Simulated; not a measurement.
The cell is COD entry 1008976, as deposited and not checked against the literature; nothing was relaxed. The listed cell was then made from it by scaling, straining or moving an atom.

An input for CmAs: DFT, PBE, all-electron LAPW, scalar-relativistic.

```yaml
crystal:
  lattice:
    - [0.0, 2.9505, 2.9505]
    - [2.9505, 0.0, 2.9505]
    - [2.9505, 2.9505, 0.0]
  atoms:
    - { symbol: Cm, position: [0.5050838841, 0.5050838841, 0.4949161159], spin: 7.0 }
    - { symbol: As, position: [0.0, 0.0, 0.0] }
magnetization:
  spin_polarized: true
kpoints:
  mp_grid: { grid: [11, 11, 11] }
scf:
  occupations: { method: fermi_dirac, width: 0.08 }
hamiltonian:
  xc: pbe
  pseudopotentials: { kind: all_electron, lapw: { basis_error: 0.00025 } }
output:
  forces: true
  stress: true
  eigenvalues: true
```

Set-up and iterations as logged by the program (the results part is left out, to be predicted):

```
LAPW: plane waves up to 8.520 Å⁻¹, error target 2.5e-4 eV per atom; small_component_spin mean_spin; As in spheres of 1.357 Å, 23 of its electrons in bands, Dirac shells []; Cm in spheres of 1.564 Å, 36 of its electrons in bands, Dirac shells []
Engine: dft
Pseudopotentials: kind: all_electron
Pseudopotential: Cm, LAPW, valence charge 36, Koelling and Harmon's equation, gaussian nucleus
Pseudopotential: As, LAPW, valence charge 23, Koelling and Harmon's equation, gaussian nucleus
Functional definition: PBE
  parameter kappa = 0.804
  parameter beta = 0.06672455060314922
  exchange = pbe_x(kappa = kappa, mu = beta*pi^2/3)
  correlation = pbe_c(beta = beta)
Crystal: 2 atoms, lattice volume = 51.371 Å³
Basis set: ecut = 276.5885595661226 eV, 537 PW (Γ), exchange–correlation at level 2
Bands: 40, of which v1, the nominal top of the filled ones, is band 30 counted from 1 (29 counted from 0)
Symmetry: 8 space group operations
Space group: I4mm (ITA 107), of the structure as read, at distance tolerance 3.7e-5 Å
Magnetic group: BNS 107.227 (UNI 887), of the structure as read, at distance tolerance 3.7e-5 Å
k-points: 126 of 1331 (time reversal used)
Non-local potential: Cm, projectors of the file, none
Non-local potential: As, projectors of the file, none
Initial density: superposition of atomic densities (chi_scale 0.1, normalization cell, long waves kept (reshape's long-wave potential 0.00 eV rms))
Starting moments: Σ|m| = 7 μB on 1 of 2 sites
Initial wavefunctions: plane waves of lowest kinetic energy (no species holds an atomic orbital)
Functional: x = pbe(κ = 0.804, μ = 0.2195149727645171), c = pbe(β = 0.06672455060314922)
iter 1 solved again at ethr=1.53e-3 eV; its pass at ethr=1.00e-1 eV (dr2=9.02e-1 eV) is discarded
SCF iter   1: F=—  HF=-910509.817151 eV  |F-HF|=—  |Δ(HF+E_count)|=         —  Δρ=1.56e-2 (↑1.31e-2 ↓1.56e-2)  dr2=9.02e-1  dr2_m=1.44e-3  β_m=0.30  ethr=1.53e-3  ⟨swp⟩=2.0  Hψ=61698  notcnv=0
Mixer restart at iter 1: flushing history
SCF iter   2: F=—  HF=-910509.726796 eV  |F-HF|=—  |Δ(HF+E_count)|=   9.04e-2  Δρ=1.26e-2 (↑1.04e-2 ↓1.26e-2)  dr2=5.90e-1  dr2_m=9.45e-4  β_m=0.61  ethr=1.53e-3  ⟨swp⟩=2.0  Hψ=28927  notcnv=0
SCF iter   3: F=—  HF=-910509.630711 eV  |F-HF|=—  |Δ(HF+E_count)|=   9.61e-2  Δρ=4.59e-3 (↑3.87e-3 ↓4.59e-3)  dr2=8.53e-2  dr2_m=9.93e-5  β_m=0.81  ethr=1.00e-3  ⟨swp⟩=2.0  Hψ=27315  notcnv=0
iter 4 solved again at ethr=2.40e-6 eV; its pass at ethr=1.45e-4 eV (dr2=1.42e-3 eV) is discarded
SCF iter   4: F=—  HF=-910509.645800 eV  |F-HF|=—  |Δ(HF+E_count)|=         —  Δρ=9.25e-4 (↑9.25e-4 ↓8.02e-4)  dr2=1.42e-3  dr2_m=1.03e-5  β_m=0.81  ethr=2.40e-6  ⟨swp⟩=2.1  Hψ=49920  notcnv=0
Mixer restart at iter 4: flushing history
the basis was enlarged: its passes take 1.5 MiB over the memory plan, 2 of 2 planned eigensolver slots
SCF iter   5: F=—  HF=-910509.655648 eV  |F-HF|=—  |Δ(HF+E_count)|=   9.85e-3  Δρ=1.19e-3 (↑1.19e-3 ↓8.03e-4)  dr2=4.82e-3  dr2_m=3.31e-5  β_m=0.54  ethr=2.40e-6  ⟨swp⟩=3.0  Hψ=31368  notcnv=0
SCF iter   6: F=—  HF=-910509.637152 eV  |F-HF|=—  |Δ(HF+E_count)|=   1.85e-2  Δρ=5.28e-4 (↑5.28e-4 ↓4.89e-4)  dr2=1.15e-3  dr2_m=1.30e-6  β_m=0.80  ethr=2.40e-6  ⟨swp⟩=2.8  Hψ=30222  notcnv=0
SCF iter   7: F=—  HF=-910509.637433 eV  |F-HF|=—  |Δ(HF+E_count)|=   2.82e-4  Δρ=1.88e-4 (↑1.88e-4 ↓1.68e-4)  dr2=1.57e-4  dr2_m=1.94e-7  β_m=0.69  ethr=1.94e-6  ⟨swp⟩=2.2  Hψ=29262  notcnv=0
SCF iter   8: F=—  HF=-910509.637395 eV  |F-HF|=—  |Δ(HF+E_count)|=   3.80e-5  Δρ=1.01e-4 (↑1.01e-4 ↓9.42e-5)  dr2=4.68e-5  dr2_m=5.30e-8  β_m=0.77  ethr=2.66e-7  ⟨swp⟩=2.0  Hψ=29234  notcnv=0
SCF iter   9: F=—  HF=-910509.637411 eV  |F-HF|=—  |Δ(HF+E_count)|=   1.56e-5  Δρ=2.48e-5 (↑1.93e-5 ↓2.48e-5)  dr2=7.41e-7  dr2_m=1.65e-8  β_m=0.79  ethr=7.93e-8  ⟨swp⟩=2.4  Hψ=29389  notcnv=0
SCF iter  10: F=—  HF=-910509.637412 eV  |F-HF|=—  |Δ(HF+E_count)|=   1.37e-6  Δρ=9.96e-6 (↑7.80e-6 ↓9.96e-6)  dr2=1.48e-7  dr2_m=4.00e-9  β_m=0.89  ethr=1.26e-9  ⟨swp⟩=2.5  Hψ=29375  notcnv=0
SCF iter  11: F=—  HF=-910509.637413 eV  |F-HF|=—  |Δ(HF+E_count)|=   1.20e-7  Δρ=4.47e-6 (↑4.47e-6 ↓3.89e-6)  dr2=3.95e-8  dr2_m=1.04e-9  β_m=0.69  ethr=2.50e-10  ⟨swp⟩=2.0  Hψ=29231  notcnv=0
SCF iter  12: F=-910509.637413 eV  HF=-910509.637413 eV  |F-HF|=8.61e-9  |Δ(HF+E_count)|=   2.47e-8  Δρ=1.96e-6 (↑1.24e-6 ↓1.96e-6)  dr2=5.41e-9  dr2_m=2.00e-10  ethr=6.70e-11  ⟨swp⟩=2.0  Hψ=29231  notcnv=0
```

Semilocal functionals without a Hubbard term describe localised f shells poorly; where the shell is localised, the real material differs.

Task: What pressure will this run report?

Result: 0.99 GPa (positive in compression).

Task: What moment will the cell end with?

Result: 6.96 μB.

Task: How large will the largest force be?

Result: 0.135 eV/Å.

Run time: the run behind this (2 atoms in its input) took 1.9 min (wall time) on one thread (processor not recorded). The program was a development build.
